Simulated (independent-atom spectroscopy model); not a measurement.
Simulated: angle-resolved photoelectron peak ratio of a uniform film on a substrate, with effective attenuation lengths from TPP-2M inelastic mean free paths (nominal band gaps) corrected for elastic scattering by the single-scattering albedo, Dirac-Hartree-Slater cross sections, magic-angle geometry in the dipole approximation. Angles are from the surface normal. Film ZrN (6.75 g/cm³) on GaN (6.15 g/cm³), photon energy 1253.6 eV, peaks Zr 3p3/2 (film) and Ga 3p3/2 (substrate).

Attenuation lengths: 1.39 nm for the film peak in the film, 1.68 nm for the substrate peak in the film and 1.76 nm in the substrate.

Task: The model is R = R∞·[1 − exp(−d/(L_f cos θ))]/exp(−d/(L_s cos θ)), with L_f and L_s the lengths of the film and substrate peaks in the film, and R∞ = 1.588 the ratio of the two bulk signals. How thick is the film?

| emission angle (°) | film/substrate ratio |
| --- | --- |
| 0 | 3.67 |
| 10 | 3.76 |
| 20 | 4.06 |
| 30 | 4.66 |
| 40 | 5.79 |
| 45 | 6.74 |
| 50 | 8.14 |
| 55 | 10.4 |

Result: d = 1.9 nm. At normal emission 1 − exp(−d/L_f) = 0.745 and exp(−d/L_s) = 0.322, which gives R ≈ 3.67.
